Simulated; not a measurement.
## SnO2 with Ge replacing Sn: field gradients at two levels of theory

Cell: a supercell of SnO2 (rutile type, P4_2/mnm) built from a measured structure from the Crystallography Open Database (COD), with the ions relaxed around the defect (PBE).

```cif
data_Sn11GeO24
_symmetry_space_group_name_H-M 'Pmmm'
_symmetry_Int_Tables_number 47
_cell_length_a 6.7005
_cell_length_b 6.7005
_cell_length_c 9.5595
_cell_angle_alpha 90.000
_cell_angle_beta 90.000
_cell_angle_gamma 90.000
loop_
_atom_site_label
_atom_site_type_symbol
_atom_site_symmetry_multiplicity
_atom_site_Wyckoff_symbol
_atom_site_fract_x
_atom_site_fract_y
_atom_site_fract_z
Ge Ge 1 a 0.0000 0.0000 0.0000
Sn2 Sn 2 q 0.0000 0.0000 0.3284
Sn4 Sn 1 f 0.5000 0.5000 0.0000
Sn5 Sn 2 t 0.5000 0.5000 0.3327
Sn7 Sn 2 s 0.5000 0.0000 0.1640
Sn8 Sn 1 d 0.5000 0.0000 0.5000
Sn10 Sn 2 r 0.0000 0.5000 0.1637
Sn11 Sn 1 g 0.0000 0.5000 0.5000
O13 O 2 i 0.2950 0.0000 0.0000
O14 O 4 w 0.3055 0.0000 0.3323
O16 O 2 k 0.8036 0.5000 0.0000
O17 O 4 x 0.8068 0.5000 0.3312
O19 O 4 v 0.5000 0.3052 0.1664
O20 O 2 p 0.5000 0.3061 0.5000
O22 O 4 u 0.0000 0.8126 0.1538
O23 O 2 n 0.0000 0.8064 0.5000
```

One atom of each set is listed.

First run. Computed with an electronic-structure code: DFT, PBE, plane waves and PAW, scalar-relativistic, 420 eV cutoff, Γ-centred 3×3×2 k-points, Fermi–Dirac smearing 0.01 eV.

```csv
site,V_zz (10²¹ V/m²),η
Ge,-3.29,0.78
Sn2,8.55,0.12
Sn4,5.99,0.32
Sn7,4.95,0.05
Sn10,-6.50,0.03
Sn11,7.02,0.17
O13,-12.04,0.44
O14,-10.61,0.20
O16,-11.22,0.15
O17,-10.48,0.13
O19,-10.75,0.16
O20,-10.58,0.13
O22,-11.85,0.34
O23,-11.02,0.07
```

Second run. The same atoms and settings, except that the functional is r2SCAN and the cutoff is 500 eV.

(1) Given the first result, estimate the second.

Results:

(1) 

```
site    V_zz     η  change of V_zz
  Ge   -3.36  0.83           -0.07
 Sn2    8.56  0.11           +0.01
 Sn4    5.96  0.29           -0.03
 Sn7    4.86  0.02           -0.09
Sn10   -6.42  0.04           +0.08
Sn11    6.99  0.15           -0.03
 O13  -11.88  0.45           +0.16
 O14  -10.33  0.19           +0.28
 O16  -10.97  0.14           +0.25
 O17  -10.19  0.12           +0.29
 O19  -10.48  0.15           +0.27
 O20  -10.29  0.11           +0.29
 O22  -11.69  0.37           +0.16
 O23  -10.76  0.04           +0.26
```

The largest change of V_zz is on O17, from -10.48 to -10.19. In per cent, |V_zz| changes by +2 on Ge, -2 to 0 on Sn, -3 to -1 on O (all sites that start above 0.5). The table leaves out 2 of the 16 sites, with |V_zz| up to 5.72; their tensors move by 0.08 at most along any direction. The statements above cover all sites. Isomer shifts (Sn against SnO₂, from the density at the nucleus and a line fitted to measured compounds for each functional; the lines scatter by about 0.1 mm/s, so smaller changes between functionals mean little): Sn2 0.02 → 0.03 mm/s; Sn4 -0.05 → -0.04 mm/s; Sn7 0.00 → 0.01 mm/s; Sn10 0.00 → 0.01 mm/s; Sn11 0.00 → 0.00 mm/s, among others.

The defect repeats with the cell of 36 atoms, so it feels its images: sites between two images don't show the values beside a lone defect, and zeros or small values of η there can come from the images' arrangement. O and Sn carry a gradient in the pure host already, so the values there aren't the defect's effect alone. The relaxation keeps the site symmetry mmm of the start, so the impurity can't leave its site; a start off the site could end lower.
For the first run: Without spin–orbit coupling (the program notes it for Sn) the gradients can shift by some per cent, and by up to a factor of two, as the program warns. The cell keeps the host's lattice, where the PBE pressure is 7 GPa.
For the second run: Without spin–orbit coupling (the program notes it for Sn) the gradients can shift by some per cent, and by up to a factor of two, as the program warns. With these PAW files V_zz is typically within 2 to 3 % of all-electron values, but misses above 10 % occur on Sn.

Cost: of two timed runs behind this (inputs of 36 atoms), the shorter needed 99 s of wall time and the longer 2.2 min, on one thread of Intel Xeon Platinum 8488C (Sapphire Rapids). Launch command: `dft run input.yaml --threads 1 --pin off --max-ram 3072MiB --backend cpu --events-out ev --progress --plain --runs-dir out`. The machines were shared, and the program was a development build.
